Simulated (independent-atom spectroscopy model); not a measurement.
Calculated thin-foil intensities (RBEB ionisation, xraylib yields and rates) for an ideal detector. Only a fixed set of main lines is modelled (Kα, Kβ; from Sc Lℓ, Lη, Lα, Lβ1-4,6,15, Lγ1-3; from Gd Mα and Mβ, which are rough), and Siegbahn partners within 80 eV are merged at their weighted mean. Lines under 0.5 % are left out. Conditions: 300 keV beam, spectrum up to 40 keV.

Q: Every element of the compound shows at least one peak. Which elements are present, and in what ratio?

| energy (keV) | relative intensity |
| --- | --- |
| 0.525 | 100.0 |
| 1.979 | 53.1 |
| 2.052 | 20.6 |
| 2.905 | 1.3 |
| 3.286 | 34.2 |
| 3.487 | 13.4 |
| 3.559 | 3.5 |
| 3.714 | 3.8 |
| 3.922 | 1.5 |
| 3.954 | 2.4 |
| 4.160 | 0.67 |
| 4.331 | 0.78 |
| 4.465 | 62.7 |
| 4.827 | 28.0 |
| 4.897 | 11.1 |
| 4.994 | 0.54 |
| 5.157 | 9.9 |
| 5.531 | 4.5 |
| 5.804 | 2.5 |
| 8.041 | 1.7 |
| 9.167 | 35.3 |
| 10.510 | 2.3 |
| 10.708 | 13.3 |
| 10.868 | 2.7 |
| 10.919 | 6.4 |
| 12.513 | 2.6 |
| 12.841 | 0.57 |
| 12.924 | 0.73 |
| 24.002 | 4.0 |
| 24.210 | 7.6 |
| 27.263 | 2.1 |
| 31.817 | 5.3 |
| 32.194 | 9.8 |
| 36.353 | 2.9 |
| 37.257 | 0.62 |

In this model the signal per atom, relative to the largest, is 0.314 for the peak at 0.525, 1.00 for the peak at 1.979, 0.644 for the peak at 3.286, 0.590 for the peak at 4.465.

A: Ba₂InIrO₆. Assignments: 0.525 O Kα1,2, 1.979 Ir Mα1,2, 2.052 Ir Mβ, 2.905 In Lℓ, 3.286 In Lα1,2, 3.487 In Lβ1, 3.559 In Lβ3,4, 3.714 In Lβ2,15, 3.922 In Lγ1, 3.954 Ba Lℓ, 4.160 In Lγ2,3, 4.331 Ba Lη, 4.465 Ba Lα1,2, 4.827 Ba Lβ1, 4.897 Ba Lβ3,4, 4.994 Ba Lβ6, 5.157 Ba Lβ2,15, 5.531 Ba Lγ1, 5.804 Ba Lγ2,3, 8.041 Ir Lℓ, 9.167 Ir Lα1,2, 10.510 Ir Lβ4, 10.708 Ir Lβ1, 10.868 Ir Lβ3, 10.919 Ir Lβ2,15, 12.513 Ir Lγ1, 12.841 Ir Lγ2, 12.924 Ir Lγ3, 24.002 In Kα2, 24.210 In Kα1, 27.263 In Kβ1,3, 31.817 Ba Kα2, 32.194 Ba Kα1, 36.353 Ba Kβ1,3, 37.257 Ba Kβ2. Intensity over signal per atom gives O 100.0/0.314 ≈ 320, Ir 53.1/1.00 ≈ 53, In 34.2/0.644 ≈ 53, Ba 62.7/0.590 ≈ 110, in the ratio 6 : 1 : 1 : 2.
